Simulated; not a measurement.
AlBRu3 (cubic perovskite, space group No. 221) at seven volumes, PBEsol (plane waves, PAW), scaled uniformly. One row is withheld.

| V (Å³/atom) | P (GPa) |
|---|---|
| 11.757 | 28.50 |
| 12.144 | 17.41 |
| 12.532 | 8.00 |
| 12.919 | 0.01 |
| 13.307 | ? |
| 13.695 | -12.52 |
| 14.082 | -17.38 |

### Question
Fit the shown pressures and predict the withheld one.

### Answer
Third-order Birch–Murnaghan: P = (3/2)B₀(x^(7/2) − x^(5/2))[1 + (3/4)(B′ − 4)(x − 1)] with x = (V₀/V)^(2/3). Least squares on the six rows gives V₀ = 12.920 Å³/atom, B₀ = 244.6 GPa, B′ = 4.47. At V = 13.307, x = 0.9805 and P = -6.76 GPa. The run itself gave -6.77 GPa.

Space group Pm-3m (cubic perovskite). The start of the workflow was typed in or built on a structure type; neither database checked (COD, Materials Project) lists it. Its standing as an ambient phase is unchecked. The cell was relaxed with PBEsol under the symmetry of its start. At this level the phase is dynamically unstable (imaginary phonons). The run is not spin-polarised. The volume moved by -16 % from the start of the relaxation.

Potentials: the earlier of the program's two PAW sets. The files were generated under PBE; for other functionals the program regenerates the frozen cores, and for LDA and PBEsol the local potential too.
